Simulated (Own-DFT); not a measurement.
# Strain and stress in 2H SiC, 72 atoms (C36Si36)

These are calculations, not measurements. They come from Own-DFT, an in-house plane-wave density functional program, since retired, whose code no person has reviewed. Each row is one single-point run on a periodic cell that was not relaxed, without spin or spin-orbit coupling.

Settings of every run: PBE; PseudoDojo norm-conserving scalar-relativistic files; cutoff 42 hartree; 4 x 4 x 3 k mesh centred on Gamma; Fermi-Dirac smearing of 0.1 eV.

Known limits: forces on such cells passed a denser k mesh, each cell not checked; stress not checked against mesh or cutoff.

Unstrained cell vectors in Å: (9.248, 0.000, 0.000); (-4.624, 8.009, 0.000); (0.000, 0.000, 10.068). The unstrained cell has measured lattice constants (interpolated for alloys), not those of this functional. That, the random moves and any unrelaxed bonds set the pressure at no strain. Each run strains this cell uniformly, with the atoms carried along. Every atom was also moved at random, by a Gaussian of width 0.05 Å on each axis. Strain is the symmetric tensor, in per cent. Stress is positive in tension, and the pressure is minus a third of its trace.

| run | e_xx (%) | e_yy (%) | e_zz (%) | e_yz (%) | e_xz (%) | e_xy (%) | s_xx (GPa) | s_yy (GPa) | s_zz (GPa) | s_yz (GPa) | s_xz (GPa) | s_xy (GPa) | P (GPa) | E (meV/atom) |
|---|---|---|---|---|---|---|---|---|---|---|---|---|---|---|
| 1 | 0.51 | 1.63 | -1.78 | -0.36 | -0.34 | 0.77 | -0.49 | 2.76 | -17.63 | -1.69 | -0.69 | 4.44 | 5.12 | 32.2 |
| 2 | 1.76 | -0.32 | -0.86 | -1.06 | -0.95 | 0.47 | 3.46 | -5.06 | -12.14 | -3.06 | -3.70 | 2.95 | 4.58 | 31.5 |
| 3 | 1.89 | 0.12 | 1.81 | -1.21 | -0.61 | -0.59 | 4.91 | 0.35 | 3.06 | -3.61 | -3.25 | -2.30 | -2.77 | 12.7 |
| 4 | -0.61 | -0.84 | -1.09 | -1.35 | 0.26 | 0.17 | -9.66 | -11.31 | -14.79 | -4.43 | 0.55 | 3.13 | 11.92 | 47.6 |
| 5 | 1.01 | -1.01 | -1.42 | -0.51 | -0.56 | -1.21 | 0.42 | -9.63 | -17.07 | -0.59 | -2.08 | -5.80 | 8.76 | 28.9 |
| 6 | -1.08 | 0.07 | -1.66 | -0.30 | -0.86 | -1.56 | -12.94 | -6.92 | -17.84 | -0.55 | -1.87 | -10.20 | 12.56 | 55.2 |
| 7 | -0.57 | 1.91 | -0.10 | 0.02 | 1.56 | -0.89 | -7.96 | 3.86 | -6.14 | 0.04 | 4.69 | -4.00 | 3.41 | 43.3 |
| 8 | 1.43 | -0.12 | 1.20 | -1.82 | -0.11 | 0.11 | 3.49 | -3.30 | 0.75 | -6.75 | -0.09 | 0.22 | -0.31 | 0.0 |
| 9 | -0.67 | -0.91 | -1.83 | 0.04 | -1.79 | -0.09 | -10.34 | -11.49 | -21.15 | 0.01 | -5.88 | 0.55 | 14.33 | 62.2 |
| 10 | -0.33 | 0.99 | 0.72 | -0.36 | 0.09 | -0.94 | -4.99 | 1.85 | -3.64 | -1.80 | -0.02 | -4.80 | 2.26 | 12.8 |
| 11 | -1.65 | -0.08 | 1.68 | 0.57 | 1.02 | -1.23 | -13.51 | -4.86 | 1.78 | 1.61 | 2.51 | -5.52 | 5.53 | 10.4 |
| 12 | 1.67 | -0.46 | 0.50 | 0.37 | 0.34 | 1.49 | 3.64 | -6.11 | -5.36 | 1.94 | 1.10 | 7.68 | 2.61 | 42.8 |
| 13 | -0.26 | -0.20 | -1.50 | -0.30 | -0.12 | -0.99 | -5.73 | -7.73 | -15.69 | -0.54 | -1.15 | -4.53 | 9.72 | 11.5 |
| 14 | -0.08 | 0.32 | -1.80 | -0.44 | -0.57 | 0.22 | -4.96 | -2.92 | -19.41 | -2.49 | -1.89 | 0.96 | 9.10 | 23.1 |
| 15 | 1.39 | 1.29 | 0.71 | -1.93 | 0.37 | 1.82 | 2.07 | 3.22 | -1.51 | -6.00 | 2.34 | 8.42 | -1.26 | 40.6 |
| 16 | -0.27 | -0.53 | -1.13 | 1.57 | -0.28 | 1.48 | -11.16 | -6.77 | -13.51 | 5.19 | -1.35 | 9.21 | 10.48 | 45.0 |
| 17 | -0.08 | 1.00 | -1.05 | -1.74 | -0.56 | 1.56 | ? | ? | ? | ? | ? | ? | ? | ? |

E is the free energy for each atom above the lowest run shown.

## Worked fit

Each stress component was fitted by least squares to a constant and the strains of the runs shown, as fractions, with shears doubled. Shear strains stay in the fit of a normal stress only where such slopes are resolved. The slopes, in GPa:

| stress | at no strain | per e_xx | per e_yy | per e_zz | scatter |
|---|---|---|---|---|---|
| s_xx | -5.4 | 556 ± 37 | 82 ± 45 | 19 ± 32 | 1.52 |
| s_yy | -4.5 | 88 ± 24 | 507 ± 29 | 82 ± 21 | 0.99 |
| s_zz | -7.7 | 26 ± 24 | 81 ± 30 | 604 ± 21 | 1.01 |

Each shear stress against twice its own strain: yz 172 ± 10, xz 157 ± 15, xy 268 ± 16 GPa. These are stiffnesses along x, y and z of the frame in which the cell vectors are given, which need not be the crystal's axes. The atoms are held to the strained lattice; where symmetry lets them move under strain, relaxing them would lower some slopes. The table should be nearly symmetric about its diagonal, and what it lacks of that shows the noise. A ninth of its sum, 227 ± 5 GPa, estimates the bulk modulus near the mean pressure of these runs, 6.0 GPa, so it lies above the value at zero pressure.

## Withheld run

Question: what normal stresses and pressure should run 17 give?

The fit gives s_xx = -5.3, s_yy = -0.4, s_zz = -13.3 and P = 6.3 GPa. The calculation gave -4.07, -0.37, -12.92 and P = 5.79 GPa.
